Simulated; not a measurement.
**How far is this Al3Ni from the hull?**

Theory: DFT PBE, scalar-relativistic, plane waves, PAW. All cells share a 420 eV cutoff and Γ-centred k meshes spaced at most about 0.3 Å⁻¹ (about 0.25 or finer for metals, 2π included). No spin polarisation.

The zero of energy is the elements' standard structures at the same level; no fitted shifts are applied.

All energies are static (0 K, no zero-point motion).

The competitors are the elements and 7 reference phases of this chemical system (from databases or known types: Al3Ni, Al3Ni2, Al3Ni5, Al4Ni3, AlNi, AlNi2, AlNi3), relaxed at the same level; other known phases may be missing.

The candidate was reached from: Al and Ni ordered on fcc sites.

```cif
data_structure
_symmetry_space_group_name_H-M 'Cmmm'
_symmetry_Int_Tables_number 65
_cell_length_a 5.2530
_cell_length_b 7.5947
_cell_length_c 2.8603
_cell_angle_alpha 90.000
_cell_angle_beta 90.000
_cell_angle_gamma 90.000
_cell_volume 114.11
loop_
_atom_site_label
_atom_site_type_symbol
_atom_site_symmetry_multiplicity
_atom_site_Wyckoff_symbol
_atom_site_fract_x
_atom_site_fract_y
_atom_site_fract_z
_atom_site_occupancy
Al1 Al 4 f 0.25000 0.25000 0.50000 1
Al2 Al 2 b 0.50000 0.00000 0.00000 1
Ni1 Ni 2 a 0.00000 0.00000 0.00000 1
```

**Question.** Where does it stand against these competitors?

**Answer.** Not the lowest form: another structure of the same formula lies lower. Its formation energy is -0.203 eV/atom. The lowest competing phase at this composition is this:

| phase | space group | source | share of atoms | ΔE_f (eV/atom) |
| --- | --- | --- | --- | --- |
| Al3Ni | Pnma (No. 62) | Materials Project | 1.0000 | -0.406 |

The candidate lies 0.20 eV/atom above this phase. The candidate matches no cell in the subsets of the Crystallography Open Database and the Materials Project at hand. A phase this far over the hull is unlikely to be made.
